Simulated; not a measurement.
CH4 on a (110) slab of ZnS (F-43m (No. 216)), 4 planes, outer planes ZnS (top) and ZnS (bottom), 1 a cell of 40.9 Å², relaxed and still whole (its atoms last):

```xyz
21
Lattice="7.6017 0.0000 0.0000 0.0000 5.3752 0.0000 0.0000 0.0000 25.5060" Properties=species:S:1:pos:R:3 pbc="T T T"
Zn    1.9004    2.6876    8.0000
Zn    5.7013    2.6876    8.0000
S     3.8008    1.3438    8.0000
S     0.0000    1.3438    8.0000
Zn    3.8008    0.0000    9.9004
Zn    0.0000    0.0000    9.9004
S     5.7013    4.0314    9.9004
S     1.9004    4.0314    9.9004
Zn    5.7077    2.7015   11.8835
Zn    1.8983    2.6985   11.8808
S     0.0018    1.3533   11.8143
S     3.8032    1.3601   11.8106
Zn    0.0061   -0.3323   13.3438
Zn    3.7989   -0.3530   13.2985
S     1.9066    3.9238   13.8511
S     5.7000    3.9367   13.8494
C     7.6070    1.2805   16.0220
H     8.5736    0.8425   15.7426
H     6.9431    0.4988   16.4088
H     7.7780    2.0412   16.7930
H     7.1410    1.7763   15.1608
```

Level of theory: DFT PBE+D3(BJ), scalar-relativistic, plane waves, PAW. Cutoff 420 eV; k points 2×3×1 on the computed 21-atom cell (Γ-centred); Gaussian smearing, width 0.05 eV; no spin polarisation. The cell repeats along c with a dipole correction in the vacuum.

It binds with 0.22 eV a molecule against the clean slab and the free molecule (no zero-point or thermal terms); its shortest contact is H–Zn 2.82 Å. Take first-order desorption with no barrier to adsorption, no reaction on the face and an assumed prefactor of 10^13 s⁻¹.

**Question.** How long does a molecule stay at 473 K?

**Answer.** τ = ν⁻¹·exp(E/k_BT) with k_BT = 0.0408 eV: E/k_BT = 5.4, so τ ≈ 2×10^-11 s. At about one hit a site a second (10⁻⁶ mbar) the coverage is near τ × 1 s⁻¹, so a layer needs more than atmospheric pressure.

**Question.** Where does its peak lie in a desorption experiment heated at 5 K/s?

**Answer.** The peak obeys E/(k_B·T_p²) = (ν/β)·exp(−E/k_BT_p). Solving gives T_p ≈ 87 K (E/k_BT_p = 29.4). An error of 0.1 eV in E moves it by about 39 K, and larger molecules have larger prefactors, which lowers it.

**Question.** Is this physisorption or chemisorption?

**Answer.** The tightest contact, C–Zn 3.13 Å, is 1.58 times the sum of covalent radii, and deformation and lateral interaction add up to 0.00 eV; about 0.01 e cross the plane between them. This is physisorption.

The clean reference is an ideal cut relaxed in this small cell. 

Wall time of the runs, where recorded: PBE+D3(BJ) cell relaxation (2 atoms), 3.5 s on 4 threads; PBE+D3(BJ) single point (3 runs, 5 to 21 atoms), 1.2 to 8.5 s each on 4 threads; PBE+D3(BJ) relaxation (5 runs, 5 to 21 atoms), 30 s to 2.9 min each on 1 to 4 threads. They ran on Arm Neoverse V1 or Intel Xeon 6975P-C (Granite Rapids), where recorded. Launch command of the longest: `dft run input.yaml --threads 4 --pin off --max-ram 10240MiB --backend cpu --events-out ev --progress --plain --runs-dir out`. This isn't a like-for-like benchmark. Some hosts were shared with other jobs. The program was a development build.
